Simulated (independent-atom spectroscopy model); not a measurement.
**Data sheet for YbPb from an independent-atom model**

Density 10.992 g/cm³ (from a cell in the Crystallography Open Database); formula mass 380 g/mol; mass fractions Yb 45.5 %, Pb 54.5 %.

**Neutron scattering length density.** Calculated from tabulated bound coherent scattering lengths (real part) and cross sections, with absorption scaled as 1/v; nuclear scattering only.

Wavelength 1.798 Å.

| Quantity | Value |
| --- | --- |
| Scattering length density | 3.80 × 10⁻⁶ Å⁻² |
| Critical q | 0.0138 Å⁻¹ |
| Absorption coefficient | 0.609 cm⁻¹ |
| Incoherent coefficient | 0.0697 cm⁻¹ |
| N × coherent cross section (no crystal structure) | 0.532 cm⁻¹ |
| 1/e length, absorption and incoherent | 14.7 mm |
| X-ray scattering length density at Cu Kα (rₑNΣf₁, Henke) | 69.1 × 10⁻⁶ Å⁻² |

**Ion backscattering.** Calculated for a thin film: kinematic factor at the mean atomic weight, Rutherford cross section in the laboratory frame with L'Ecuyer screening, area = atoms × cross section. Energy loss, isotope splitting and nuclear resonances are left out, resolution is ideal, and atoms about as light as the ion give no peak.

Conditions: 0.3 MeV ¹H ions, scattering angle 165°.

| energy (keV) | assignment | relative intensity | kinematic factor | cross section (b/sr) |
| --- | --- | --- | --- | --- |
| 293.2 | Yb | 73.7 | 0.9774 | 69.6 |
| 294.3 | Pb | 100.0 | 0.9811 | 94.3 |
